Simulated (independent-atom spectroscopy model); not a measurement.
**LiNbO₂: neutron scattering length density**

Material: LiNbO₂, density 5.666 g/cm³ (from a cell in the Crystallography Open Database). Calculated from tabulated bound coherent scattering lengths (real part) and cross sections, with absorption scaled as 1/v; nuclear scattering only.

Input settings:

```yaml
task: "neutron"
elements: ["Li", "Nb", "O"]
counts: [1, 1, 2]
density: 5.666   # g/cm^3
wavelength: 2.36   # A
hydrogen: "none present"
```

Wavelength 2.36 Å.

- Scattering length density: 4.34 × 10⁻⁶ Å⁻²
- Critical q: 0.0148 Å⁻¹
- Absorption coefficient: 2.43 cm⁻¹
- Incoherent coefficient: 0.0239 cm⁻¹
- N × coherent cross section (no crystal structure): 0.393 cm⁻¹
- 1/e length, absorption and incoherent: 4.07 mm
- X-ray scattering length density at Cu Kα (rₑNΣf₁, Henke): 43.8 × 10⁻⁶ Å⁻²
